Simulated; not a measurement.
A storage capacitor needs a fixed capacitance, and at a given film thickness the permittivity sets the area; how thin a film may be depends on its barriers, which grow with the gap.

The yardstick is sapphire. Film 6 nm, capacitance 5 fF, 0.5 V across it, a pillar 20 nm in diameter (0.0628 μm around).

Levels of theory: ε₀: r²SCAN, linear response, mean over directions (which differ by under 30 %); gap: HSE06, on its own or a semilocal cell; the largest Born charge: r²SCAN, a third of the trace, mean by element. The HSE06 gaps are on its own cell throughout.

Started from generated or typed cells, with no claim that the phase is known: 6H-GaN. Runs started from generated or typed cells of the structure named: ZnS; AlN. Over 15 meV/atom above the lowest phase of their formula at hand: AlN (24 meV/atom, r²SCAN). Spin–orbit coupling is left out unless named; in separate runs it moves the gap by LiTaO3 −0.12 eV (r²SCAN); it moves the gap of 6H-GaN by under 0.05 eV.

Model: C/A = 8.854 ε₀/t; height = C/(C/A)/perimeter; equivalent oxide thickness = 3.9 t/ε₀; charge = (C/A) × V, with 1 fF·V/μm² = 0.1 μC/cm².

| crystal | ε₀ (static) | E_g (eV) | largest Born charge (e) | capacitance (fF/μm²) | pillar height (μm) | EOT (nm) | charge (μC/cm²) |
|---|---|---|---|---|---|---|---|
| ZnS (wurtzite) | 8.41 | 3.35 | 2.0 | 12.41 | 6.4 | 2.78 | 0.62 |
| LiH (rock salt) | 13.4 | 3.96 | 1.0 | 19.77 | 4.0 | 1.75 | 0.99 |
| AlN (zinc blende) | 8.02 | 4.56 | – | 11.83 | 6.7 | 2.92 | 0.59 |
| LiCl (rock salt) | 12.2 | 7.78 | 1.2 | 18.00 | 4.4 | 1.92 | 0.90 |
| LiTaO3 (R3c) | 37.8 | 5.40 | 7.2 | 55.78 | 1.4 | 0.62 | 2.8 |
| sapphire (α-Al2O3), reference | 9.94 | 8.16 | 3.0 | 14.67 | 5.4 | 2.35 | 0.73 |
| LiF (rock salt) | 8.52 | 11.52 | 1.0 | 12.57 | 6.3 | 2.75 | 0.63 |
| 6H-GaN | 9.99 | 3.06 | 2.7 | 14.74 | 3.5 | 2.34 | 0.74 |

### Question
One entry in the column «pillar height (μm)» was worked out wrongly. Which, and what should it be?

### Answer
The row of 6H-GaN shows 3.5. From its own inputs, pillar height: 5/14.74/0.0628 = 5.4 μm. The other rows agree with the rules.

With the correction: Ranking by pillar height, lowest first: LiTaO3 (1.4 ± 0.14), LiH (4.0 ± 0.40) ≈ LiCl (4.4 ± 0.44), sapphire (5.4 ± 0.54) ≈ 6H-GaN (5.4 ± 0.54), LiF (6.3 ± 0.63) ≈ ZnS (6.4 ± 0.64) ≈ AlN (6.7 ± 0.67). The ± follows from allowances picked for this note (ε₀ 8 %, 6 % for the model), carried to first order and added in quadrature; ≈ joins neighbours closer than their two ± added in quadrature. 3 of the 7 others clearly beat the reference on this figure.

ε₀ near a polar instability depends steeply on volume, functional and temperature; interfacial dead layers lower it in films, and curvature is ignored. HSE06 gaps come from coarse meshes and special points. Where several phases of a formula are at hand, those over 0.1 eV/atom above the lowest were not drawn (by r²SCAN where it compared them, else by the largest value; a layered or molecular lowest phase counts only with a dispersion term); other phases could lie lower still. Crystals of Pb, Bi, Tl or Hg, those whose gap spin–orbit coupling moves by over 0.3 eV, and those of Te, I or Sb with no such test at hand were not drawn. The rows are a sample and no shortlist: familiar crystals first, some related and some not, whatever their agreement with measurement; tables with many equal figures were not kept. Limits of the draw: gap over 2.8 eV, ε₀ of 8 to 250, no mode under 5 cm⁻¹; for ε, a gap over 0.5 eV at its level, values under 300, no layered crystals; no unfamiliar magnets, and cubic perovskites only if shown or known to be stable. As a rule kept out of such tables: 4f compounds, open-shell compounds run without a Hubbard term, cells found unstable in the tests at hand, cells close to a higher symmetry, and runs set to a pressure or over 12 % in volume from the crystal's fullest run. A dash marks a value that is not given here.
